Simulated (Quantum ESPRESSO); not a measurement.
# Cs2SnF6 (changed cell): field gradients at the nuclei

```xyz
9
Lattice="6.3675 0.0000 0.0000 -3.1837 5.5144 0.0000 0.0000 0.0000 4.9039" Properties=species:S:1:pos:R:3 pbc="T T T"
Cs     3.1837     1.8381     3.4713
Cs     0.0000     3.6762     1.4326
Sn     0.0000     0.0000     0.0000
F      4.9192     0.8361     1.0939
F     -1.7355     4.6783     3.8100
F      3.1837     3.8421     1.0939
F      0.0000     1.6722     3.8100
F      1.4482     0.8361     1.0939
F      1.7355     4.6783     3.8100
```
The cell was made here from a computed Materials Project entry: strained by -2 % along the unique axis and by +1 % across it, atoms relaxed (PBE without dispersion, pw.x of a modified build of Quantum ESPRESSO, symmetry kept). The parent is Cs2SnF6 in P-3m1; whether this form has been observed was not checked. Stability against distortions was not tested.

Computed: field gradients by the PAW reconstruction of the field gradient on a scalar-relativistic PBE ground state (Quantum ESPRESSO, JTH datasets), 22.5 Ha, k-mesh 4×4×5 through Γ.

| site | site symmetry | Vzz (a.u.) | η_Q | ∣C_Q∣ (MHz) |
|---|---|---|---|---|
| Cs (atoms 1, 2) | 3m | under 0.02 | – | under 0.016 (¹³³Cs) |
| Sn (atom 3) | -3m | 0.344 | 0.00 | – |
| F (atoms 4, 5, 6, 7, 8, 9) | m | 1.221 | 0.07 | – |

Quadrupole moments taken as inputs (sizes, barn, from the tables of PySCF and pymatgen): ¹³³Cs 0.00343.

Principal values are ordered |Vxx| ≤ |Vyy| ≤ |Vzz|, η = (Vxx − Vyy)/Vzz, and C_Q = eQVzz/h is given by its size. Cores are frozen. Against all-electron runs on small test molecules, this scheme's |Vzz| missed by −6 to +4 % (−29 % in KF) on F. Sn had no test against all-electron runs. Spin–orbit coupling is left out, a limit on Sn. The structure is static (0 K, no zero-point motion).
